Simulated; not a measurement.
Two states of CoCl2

```
CELL_PARAMETERS angstrom
5.71113 0.00000 0.00000
0.00000 5.71113 0.00000
0.00000 0.00000 3.75422
ATOMIC_POSITIONS crystal
Co 0.00000 0.00000 0.00000
Co 0.50000 0.50000 0.50000
Cl 0.30400 0.30400 0.00000
Cl 0.69600 0.69600 0.00000
Cl 0.80400 0.19600 0.50000
Cl 0.19600 0.80400 0.50000
```

The numbers come from plane-wave PAW DFT: r2SCAN, 500 eV, 4×4×6 Γ-centred k points, gaussian occupations (width 0.0165 eV). Nothing was relaxed.

State A: Co1 up, Co2 down (collinear spin). State B: Co1 up, Co2 up (collinear spin).

**Question.** Which state is lower, and how do they differ?

**Answer.** State A is lower by 12.3 meV an atom at zero smearing.

| state | free energy (meV/atom) | largest moment in a small sphere (μB) | net moment (μB/cell) | gap on mesh (eV) | pressure (GPa) | largest force (eV/Å) |
| --- | --- | --- | --- | --- | --- | --- |
| A | 0.0 | 2.59 | 0.00 | 1.46 | -1.7 | 0.03 |
| B | 12.3 | 2.64 | 6.00 | 1.29 | -1.5 | 0.01 |

Origin: a known structure type with other elements, at an estimated volume, so it need not be a known compound. Caveats: gaps of Fe, Co and Ni magnets come out low on these datasets.

Cost: of two timed runs behind this (inputs of 6 atoms), the shorter took 96 s of wall time and the longer 2.5 min, on one thread (processor not recorded). The program was a development build.
